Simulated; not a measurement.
Input file for the program:

Input:
```yaml
crystal:
  lattice:
    - [0.0, 2.7247286718, 2.7247286718]
    - [2.7247286718, 0.0, 2.7247286718]
    - [2.7247286718, 2.7247286718, 0.0]
  atoms:
    - { symbol: Se, position: [0.0, 0.0, 0.0] }
    - { symbol: Mg, position: [0.5, 0.5, 0.5] }
kpoints:
  mp_grid: { grid: [9, 9, 9] }
  band_path:
    path:
      - [[0.0, 0.0, 0.0], [0.5, 0.0, 0.5], [0.625, 0.25, 0.625]]  # Γ-X-U
      - [[0.375, 0.375, 0.75], [0.0, 0.0, 0.0], [0.5, 0.5, 0.5], [0.5, 0.25, 0.75], [0.5, 0.0, 0.5]]  # K-Γ-L-W-X
      - [VBM, CBM]
    npoints: 18
basis: { xc_grid: 2 }
hamiltonian:
  xc: pbesol
  pseudopotentials: { kind: paw }
scf:
  n_extra_bands: 8
  convergence: { dr2_threshold: 0.0000000001 }
  occupations: { method: fixed }
checkpoint: { write: static.run }
output:
  forces: true
  stress: true
  eigenvalues: true
  cutoff_correction: 700 eV
  dos:
    e_range: [-15.0, 12.0]
    de: 0.05
    nscf_kmesh: { grid: [13, 13, 13] }
    projected: { site_lists: { cell: [Mg, Se] } }
```

Output (shortened):

```
Pseudopotential: Se, paw, valence charge 16
Pseudopotential: Mg, paw, valence charge 10
Functional definition: PBEsol
Crystal: 2 atoms, lattice volume = 40.458 Å³
Basis set: ecut = 420 eV, 749 PW (Γ), exchange–correlation on 54×54×54 points (8 copies of the dense FFT grid, shifted against one another)
Bands: 21, of which v1, the nominal top of the filled ones, is band 13 counted from 1 (12 counted from 0)
Symmetry: 48 space group operations
Space group: Fm-3m (ITA 225), of the structure as read, at distance tolerance 3.4e-5 Å
k-points: 35 of 729
SCF iter   1: F=—  HF=-7338.786109 eV  |F-HF|=—  |Δ(HF+E_count)|=         —  Δρ=2.54e-3  dr2=3.17e-3  ethr=1.77e-3  ⟨swp⟩=4.8  Hψ=2976  notcnv=0  defer=191
preconditioner: auto → none
SCF iter   2: F=—  HF=-7338.784244 eV  |F-HF|=—  |Δ(HF+E_count)|=   1.86e-3  Δρ=1.05e-3  dr2=3.24e-4  ethr=1.22e-5  ⟨swp⟩=2.3  Hψ=1310  notcnv=0  defer=205
SCF iter   3: F=—  HF=-7338.784235 eV  |F-HF|=—  |Δ(HF+E_count)|=   8.45e-6  Δρ=3.01e-4  dr2=1.82e-5  ethr=1.25e-6  ⟨swp⟩=2.5  Hψ=1080  notcnv=0  defer=202
SCF iter   4: F=—  HF=-7338.784239 eV  |F-HF|=—  |Δ(HF+E_count)|=   3.30e-6  Δρ=5.47e-5  dr2=6.92e-7  ethr=7.02e-8  ⟨swp⟩=1.0  Hψ=646  notcnv=0  defer=90
SCF iter   5: F=—  HF=-7338.784240 eV  |F-HF|=—  |Δ(HF+E_count)|=   1.09e-6  Δρ=2.45e-6  dr2=9.99e-10  ethr=2.66e-9  ⟨swp⟩=1.4  Hψ=702  notcnv=0  defer=89
SCF iter   6: F=—  HF=-7338.784240 eV  |F-HF|=—  |Δ(HF+E_count)|=   1.76e-9  Δρ=4.44e-7  dr2=6.65e-11  ethr=1.00e-12  ⟨swp⟩=9.4  Hψ=3706  notcnv=0
SCF iter   7: F=-7338.784240 eV  HF=-7338.784240 eV  |F-HF|=5.46e-12  |Δ(HF+E_count)|=  4.00e-11  Δρ=8.32e-8  dr2=3.94e-12  ethr=1.00e-12  ⟨swp⟩=4.0  Hψ=2145  notcnv=0
SCF 1 converged in 7 iterations: F = -7338.784240 eV  dr2 = 3.94e-12
NSCF: frozen V_eff on 16 k-points
NSCF: frozen V_eff on 16 k-points
NSCF: frozen V_eff on 16 k-points
NSCF: frozen V_eff on 12 k-points
NSCF: frozen V_eff on 5 k-points
NSCF: frozen V_eff on 11 k-points
NSCF: frozen V_eff on 9 k-points
NSCF: frozen V_eff on 5 k-points
NSCF: frozen V_eff on 9 k-points
NSCF: frozen V_eff on 6 k-points
NSCF: frozen V_eff on 4 k-points
NSCF: frozen V_eff on 2 k-points
NSCF: frozen V_eff on 5 k-points
NSCF: frozen V_eff on 2 k-points
NSCF: frozen V_eff on 6 k-points
NSCF: frozen V_eff on 4 k-points
NSCF: frozen V_eff on 2 k-points
NSCF: frozen V_eff on 5 k-points
NSCF: frozen V_eff on 2 k-points
NSCF: frozen V_eff on 129 k-points
NSCF: frozen V_eff on 84 k-points
SCF converged after 7 iterations
Free energy (F): -7338.784240 eV
Harris-Foulkes:  -7338.784240 eV  (|F-HF|=5.46e-12)
Internal energy: -7338.784240 eV  (E = F + TS)
E sigma→0 (E₀):  -7338.784240 eV
Estimated correction to a cutoff of 700 eV: -0.000757 eV
Fermi energy:    7.686082 eV
--- Per-component energies (eV) ---
  E_band       = -701.356820
  E_kinetic    = 196.933974
  E_local      = -3824.289244  (includes V_loc(G=0)·N_el)
  E_nonlocal   = -497.752951
  E_hartree    = 1684.779161
  E_xc         = -133.562844
  E_vxc        = -137.361993  (∫ρ·V_xc dr)
  E_paw        = -2148.760483  (= ΣΔE_a)
  E_vpaw       = 191.555566  (= ΣTr[D̂ρ^β])
  E_aug_tail   = -0.000610  (compensation charges beyond the density's cutoff)
  E_ewald      = -2617.198557
  E_core_change = 1.067313  (= ΣΔE_core)
  E_smearing   =  0.000000  (= −TS)
  E_closure    =  0.000000  (closes the sum)
  Σ components = -7338.784240   (vs F -7338.784240, Δ=0.00e0)
  [band-id]    e_kinetic+e_local+e_nonlocal+2·e_hartree+e_vxc+e_vpaw+e_augmentation_tail = -701.356934   (vs E_band -701.356820, Δ=-1.13e-4)
--- Forces (eV/Å), atoms counted from 1 ---
  atom   1  Se     0.00000000     0.00000000     0.00000000
  atom   2  Mg     0.00000000     0.00000000     0.00000000
  max |Σ_I F_I| component: 0.0 eV/Å
--- Stress (GPa, compression-positive) ---
        0.007119       0.000000       0.000000
        0.000000       0.007119       0.000000
        0.000000       0.000000       0.007119
  P = ⅓ Tr σ = 0.0071 GPa (0.071 kbar)
--- Band table (eV; the first three rows and the last of 35) ---
  k-point 0: bands = ["-67.2472", "-38.5805", "-38.5805", "-38.5740", "-38.5740", "-38.5740", "-34.1875", "-34.1875", "-34.1875", "-5.2916", "7.6861", "7.6861", "7.6861", "10.1909", "15.0410", "15.0410", "15.0410", "17.6696", "17.6696", "18.4798", "18.8888"]
  k-point 1: bands = ["-67.2472", "-38.5806", "-38.5806", "-38.5740", "-38.5740", "-38.5740", "-34.1879", "-34.1875", "-34.1875", "-5.1851", "6.6473", "7.6038", "7.6038", "11.0339", "14.7349", "15.2457", "15.2457", "16.7314", "16.7314", "18.4862", "19.7075"]
  k-point 2: bands = ["-67.2471", "-38.5806", "-38.5806", "-38.5740", "-38.5739", "-38.5739", "-34.1890", "-34.1876", "-34.1876", "-4.8916", "5.0242", "7.4141", "7.4141", "11.7016", "14.9161", "14.9161", "15.1049", "16.9245", "16.9245", "17.7759", "22.3064"]
  k-point 34: bands = ["-67.2470", "-38.5806", "-38.5805", "-38.5739", "-38.5737", "-38.5734", "-34.1900", "-34.1896", "-34.1886", "-3.8338", "3.9984", "4.5839", "5.3901", "12.1127", "14.4308", "14.5852", "16.2460", "20.2455", "20.2546", "23.1174", "24.1070"]
```

Cost: about 9 core-seconds (a rough figure) on shared cores.

The cell was relaxed with PBEsol under the symmetry of its start. Scalar-relativistic: spin–orbit coupling is off unless named, which matters more the heavier the elements.

Potentials: the later of the program's two PAW sets.

The program is a plane-wave DFT code.
